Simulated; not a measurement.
Relaxed-ion elastic tensor of RbCl (CsCl type, Pm-3m) in GPa (Voigt order), DFT-PBEsol with PAW potentials; density 3.42 g/cm³, 29.37 Å³ per atom.

```
44.4   7.9   7.9   0.0   0.0   0.0
 7.9  44.4   7.9   0.0   0.0   0.0
 7.9   7.9  44.4   0.0   0.0   0.0
 0.0   0.0   0.0   8.4   0.0   0.0
 0.0   0.0   0.0   0.0   8.4   0.0
 0.0   0.0   0.0   0.0   0.0   8.4
```

Q: Is the crystal mechanically stable?

A: Yes: the smallest eigenvalue of C is 8.4 GPa.

Q: Work out the Voigt, Reuss and Hill averages.

A: K_V = 20.1, K_R = 20.1, K_H = 20.1; G_V = 12.3, G_R = 10.7, G_H = 11.5 GPa.

Q: Give Young's modulus, Poisson's ratio, Pugh's ratio and the universal anisotropy index.

A: E = 9KG/(3K + G) = 29.1 GPa; ν = 0.26; K/G = 1.74 (near the Pugh limit of 1.75, no verdict); A_U = 5G_V/G_R + K_V/K_R − 6 = 0.75.

Q: Estimate the sound speeds and the Debye temperature.

A: v_l = √((K + 4G/3)/ρ) = 3220 m/s, v_t = √(G/ρ) = 1840 m/s, mean 2040 m/s; Θ = (h/k)(3n/4πV)^(1/3) v_m = 197 K.

Q: Give the Zener ratio and Young's modulus along [100], [110] and [111].

A: A = 2C44/(C11 − C12) = 0.46; 1/E = S11 − 2(S11 − S12 − S44/2)Γ with Γ = 0, 1/4, 1/3 gives 42.0, 25.1, 22.2 GPa.

Q: Solve the Christoffel equation for the three sound speeds along [100], [110], [111].

A: Eigenvalues of C_ijkl n_j n_l equal ρv². In km/s, slowest first: [100] 1.57, 1.57, 3.60; [110] 1.57, 2.31, 3.18; [111] 2.09, 2.09, 3.03.

The workflow started from a Materials Project entry (that database holds measured and hypothetical structures alike); the Crystallography Open Database files this formula in space group No. 221, but the cells were not matched. It is not the phase usual at ambient conditions (space group No. 225). The cell was relaxed with PBEsol under the symmetry of its start; whether a distortion lowers the energy is not shown.

Potentials: the later of the program's two PAW sets.
